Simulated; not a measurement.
AlN (zinc blende, F-43m), LDA in a plane-wave PAW code: ε∞ = 4.54, cell volume 20.47 Å³. Infrared-active transverse modes:

| ω_TO (cm⁻¹) | oscillator strength S_xx (e²/amu) |
|---|---|
| 664.9 | 0.7021 |

Question: Compute the static dielectric constant.

Answer: Each mode adds (4.921e7/V) S/ω²: 3.82. So ε0 = 8.36.

Question: What LO frequency does the Lyddane–Sachs–Teller relation give?

Answer: ω_LO = ω_TO √(ε0/ε∞) = 902 cm⁻¹.

Symmetry was held in the LDA relaxation.

Potentials: the earlier of the program's two PAW sets. The files were generated under PBE; for other functionals the program regenerates the frozen cores, and for LDA and PBEsol the local potential too.
